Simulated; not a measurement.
The cell whose phonons are given is a generated cell of Cd: the first start was made by placing the elements on the sites of a structure type, and the end was not matched to a known phase here, so it may be hypothetical. Known forms of Cd include space group No. 194.

Phonons of a relaxed structure of Cd by density-functional perturbation theory (low response-accuracy setting, no LO–TO term) at Γ and zone-boundary points with q components 0 or ½ of the primitive reciprocal vectors. These are r2SCAN (plane waves to 500 eV, PAW, scalar-relativistic) values and carry that method's errors. Γ-centred k-mesh 22×22×22, Fermi–Dirac smearing 0.05 eV. The values are rounded to 5 cm⁻¹; in metals and narrow-gap cells they move by 10 % and more with mesh and smearing.

```xyz
1
Lattice="-1.5662 1.5662 2.2135 1.5662 -1.5662 2.2135 1.5662 1.5662 -2.2135" Properties=species:S:1:pos:R:3 pbc="T T T"
Cd     0.0000     0.0000     2.2135
```

Space group Fm-3m (No. 225), fcc (Cu type).

**Question.** Are there soft modes? Where, and how strong?

**Answer.** No instability shows at these points (nothing beyond 15i cm⁻¹, the threshold used here). Other wavevectors were not sampled, so this does not prove stability.

**Question.** Give the phonon wavenumbers.

**Answer.** 
| q | wavenumbers (cm⁻¹; i marks imaginary) |
|---|---|
| Γ | 0 (×3) |
| (½, 0, 0) | 45 (×2), 130 |
| (½, ½, 0) | 65 (×2), 115 |
| (½, ½, ½) | 65 (×2), 115 |

No spin polarisation in the result.
